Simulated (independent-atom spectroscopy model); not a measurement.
# X-ray reflectivity of VO₂ / GaP / AlN / SiO₂

Simulated: specular X-ray reflectivity by Parratt recursion with Névot-Croce roughness and Henke factors; no beam divergence or background; θ is the grazing angle of incidence, not 2θ. Photon energy 17479.3 eV; layers from the top.

```
layer  density (g/cm³)  thickness (nm)  roughness of its top (nm)
  VO₂             4.08            51.1                       0.53
  GaP             3.97            6.07                       0.35
  AlN             2.82            16.1                       0.69
 SiO₂              2.2       substrate                       0.18
```

```tsv
θ (°)	log₁₀ R
0.06	-0.01
0.07	-0.01
0.08	-0.01
0.09	-0.01
0.1	-0.01
0.11	-0.02
0.12	-0.03
0.13	-0.08
0.14	-0.54
0.15	-1.30
0.16	-0.87
0.17	-1.70
0.18	-1.26
0.19	-1.77
0.2	-1.70
0.21	-1.83
0.22	-1.97
0.23	-2.13
0.24	-2.02
0.25	-2.40
0.26	-2.28
0.27	-2.23
0.28	-2.85
0.29	-2.40
0.3	-2.52
0.31	-2.96
0.32	-2.69
0.33	-2.77
0.34	-2.93
0.35	-3.15
0.36	-2.90
0.37	-2.91
0.38	-3.60
0.39	-3.04
0.4	-3.02
0.41	-3.68
0.42	-3.30
0.43	-3.29
0.44	-3.54
0.45	-3.58
```

The reflectivity stays below one half from 0.14° on. Away from its ends the grid shows 10 minima deeper than 0.02 in log₁₀ R, and log₁₀ R is -3.6 at 0.45°. Above the critical angle this step would barely resolve the fastest fringes.
